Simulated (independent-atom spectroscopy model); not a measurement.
**Data sheet for La₅Tl₃ from an independent-atom model**

Density 8.194 g/cm³ (from a DFT-relaxed cell); formula mass 1310 g/mol; mass fractions La 53.1 %, Tl 46.9 %.

**X-ray optical constants.** With n = 1 − δ + iβ, δ and β are computed by summing Henke factors over the formula unit; they are rough near edges. The attenuation length counts photoabsorption alone, and no critical angle is given where β exceeds 0.3 δ.

| hν (eV) | δ | β | attenuation length (μm) | critical angle (°) |
| --- | --- | --- | --- | --- |
| 57.9 | 6.550e-02 | 5.844e-02 | 0.0292 | – |
| 91.84 | 2.233e-02 | 1.716e-02 | 0.0626 | – |
| 2293.2 | 1.929e-04 | 5.063e-05 | 0.850 | 1.13 |
| 4510.8 | 6.099e-05 | 1.121e-05 | 1.95 | 0.633 |
| 6403.8 | 3.074e-05 | 6.707e-06 | 2.30 | 0.449 |
| 6490 | 3.015e-05 | 6.399e-06 | 2.38 | 0.445 |
| 8047.8 | 2.048e-05 | 2.980e-06 | 4.11 | 0.367 |
| 22162.9 | 2.771e-06 | 1.513e-07 | 29.4 | 0.135 |

The total electron density is 1.99 per Å³.

**Electron mean free paths.** Calculated: TPP-2M for λ, Dirac partial waves of free atoms for elastic scattering, and the effective attenuation length L = λ(1 − 0.738 ω), ω being the single-scattering albedo. The TPP-2M gap parameter is set to 0, which shortens the paths if the solid is an insulator. Both formulas are extrapolated above 2 keV.

TPP-2M valence count per formula unit: 54; free-electron plasmon energy 16.8 eV.

| energy (eV) | inelastic λ (nm) | elastic (nm) | transport (nm) | albedo | attenuation length (nm) |
| --- | --- | --- | --- | --- | --- |
| 300 | 0.896 | 0.486 | 2.19 | 0.290 | 0.704 |
| 500 | 1.25 | 0.637 | 2.84 | 0.306 | 0.969 |
| 700 | 1.59 | 0.757 | 3.62 | 0.305 | 1.23 |
| 1280 | 2.49 | 1.03 | 6.42 | 0.279 | 1.98 |
| 1400 | 2.67 | 1.08 | 7.04 | 0.275 | 2.13 |
| 1720 | 3.13 | 1.20 | 8.85 | 0.261 | 2.53 |
| 5000 | 7.40 | 2.17 | 34.2 | 0.178 | 6.43 |
| 10000 | 13.2 | 3.29 | 91.5 | 0.126 | 12.0 |

**Electron-excited X-ray lines.** Line intensities are computed for a thin foil, without absorption or detector efficiency. Only a fixed set of main lines is modelled (Kα, Kβ; from Sc Lℓ, Lη, Lα, Lβ1-4,6,15, Lγ1-3; from Gd Mα and Mβ, which are rough), and Siegbahn partners within 80 eV are merged at their weighted mean. Lines under 0.5 % are left out.

Conditions: 60 keV beam, spectrum up to 20 keV.

| energy (keV) | assignment | relative intensity |
| --- | --- | --- |
| 2.270 | Tl Mα1,2 | 100.0 |
| 2.362 | Tl Mβ | 52.2 |
| 4.121 | La Lℓ | 3.4 |
| 4.529 | La Lη | 1.0 |
| 4.649 | La Lα1,2 | 86.9 |
| 5.042 | La Lβ1 | 38.0 |
| 5.062 | La Lβ4 | 5.8 |
| 5.143 | La Lβ3 | 8.8 |
| 5.212 | La Lβ6 | 0.77 |
| 5.384 | La Lβ2,15 | 14.2 |
| 5.792 | La Lγ1 | 6.3 |
| 6.069 | La Lγ2,3 | 3.4 |
| 8.953 | Tl Lℓ | 2.3 |
| 10.172 | Tl Lα2 | 4.5 |
| 10.268 | Tl Lα1 | 39.7 |
| 11.812 | Tl Lβ6 | 0.56 |
| 11.931 | Tl Lβ4 | 1.9 |
| 12.213 | Tl Lβ1 | 14.6 |
| 12.269 | Tl Lβ2,15 | 8.4 |
| 12.390 | Tl Lβ3 | 2.1 |
| 14.291 | Tl Lγ1 | 2.9 |
| 14.738 | Tl Lγ3 | 0.57 |
